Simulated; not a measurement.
**Two states of VAs**

```
V As
1.0
     2.75993    2.75993    0.00000
    -2.75993    2.75993    0.00000
     0.00000    0.00000    5.51986
V As
2 2
Direct
  0.00000 0.00000 0.00000
  0.50000 0.50000 0.50000
  0.50000 0.00000 0.25000
  0.00000 0.50000 0.75000
```

Method: r2SCAN; PAW, plane waves to 500 eV, 6×6×4 Γ-centred mesh, fermi-dirac occupations (width 0.0111 eV), atoms fixed.

State A: V1 up, V2 up (collinear spin). State B: V1 up, V2 down (collinear spin).

Q: Compare the two self-consistent states.

A: State A is lower by 120.2 meV an atom at zero smearing.

```tsv
state	free energy (meV/atom)	largest moment in a small sphere (μB)	net moment (μB/cell)	gap on mesh (eV)	pressure (GPa)	largest force (eV/Å)
A	0.0	1.84	4.00	0.06 (under the smearing)	7.3	0.00
B	120.0	1.56	0.00	metal	7.4	0.00
```

Origin: a known structure type with other elements, at an estimated volume, so it need not be a known compound.

Time and hardware: of two timed runs behind this (inputs of 4 atoms), the shorter needed 2.3 min of wall time and the longer 2.4 min, on one thread of Arm Neoverse V2. The hosts were shared with other jobs. The program was a development build.
